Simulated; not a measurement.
The relaxed structure here is a generated cell of CsS: the first start was made by a random draw of sites in a space group, and the end was not matched to a known phase here, so it may be hypothetical.

The end point of a relaxation of CsS. Space group P6/mmm (No. 191). Computed with r2SCAN (plane waves to 500 eV, PAW, scalar-relativistic).

```xyz
4
Lattice="6.0140 0.0000 0.0000 -3.0070 5.2083 0.0000 0.0000 0.0000 4.9383" Properties=species:S:1:pos:R:3 pbc="T T T"
Cs     0.0000     3.4722     2.4691
Cs     3.0070     1.7361     2.4691
S      0.0000     0.0000     2.4691
S      0.0000     0.0000     0.0000
```

| Quantity | Result |
|---|---|
| Volume per atom | 38.67 Å³ |
| Band gap | zero (metallic) |
| Density of states at the Fermi level | about 0.50 states/eV/atom (0.05 eV Fermi–Dirac broadening, 9×9×10 k-mesh) |
| Shortest distances | S–S 2.47 Å; Cs–Cs 3.47 Å; Cs–S 3.47 Å |
| k-mesh | 9×9×10 |

Band energies at high-symmetry points (eV from the Fermi level; labels of this space group; no spin-orbit coupling), from −5 eV up to 2.5 eV:

| point | energies |
|---|---|
| Γ | -2.87 -2.87 0.09 0.09 1.35 |
| M | -3.11 -2.86 -0.23 0.03 |
| K | -2.91 -2.91 -0.08 -0.08 |
| A | -1.91 -1.91 -1.69 -1.69 -0.25 -0.23 |
| L | -2.06 -1.88 -1.83 -1.73 -0.28 -0.21 |
| H | -1.85 -1.85 -1.77 -1.77 -0.29 -0.21 |

The final calculation was made without spin polarisation, so it does not show whether a magnetic state lies lower.

The run could not lose the symmetry of its start: the end is stationary, and may be a saddle point rather than a minimum.
